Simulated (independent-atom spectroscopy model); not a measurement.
# Angle-resolved photoemission from 2.2 nm LiNbO₃ on MgO

Model calculation of the angle-resolved photoelectron peak ratio of a uniform film on a substrate, with effective attenuation lengths from TPP-2M inelastic mean free paths (nominal band gaps) corrected for elastic scattering by the single-scattering albedo, Dirac-Hartree-Slater cross sections, magic-angle geometry in the dipole approximation. Angles are from the surface normal. Film LiNbO₃ (4.17 g/cm³) on MgO (3.58 g/cm³), photon energy 1486.7 eV, peaks Nb 3p3/2 (film) and Mg 1s (substrate).

Attenuation lengths: 2.00 nm for the film peak in the film, 0.516 nm for the substrate peak in the film and 0.545 nm in the substrate.

The ratio is R = R∞·[1 − exp(−d/(L_f cos θ))]/exp(−d/(L_s cos θ)), with L_f and L_s the first two lengths and R∞ = 0.5671 the ratio of the bulk signals, which holds the third.

```csv
emission angle (°),film/substrate ratio
0,27.0
10,29.0
20,36.7
30,56.3
40,113
45,187
```
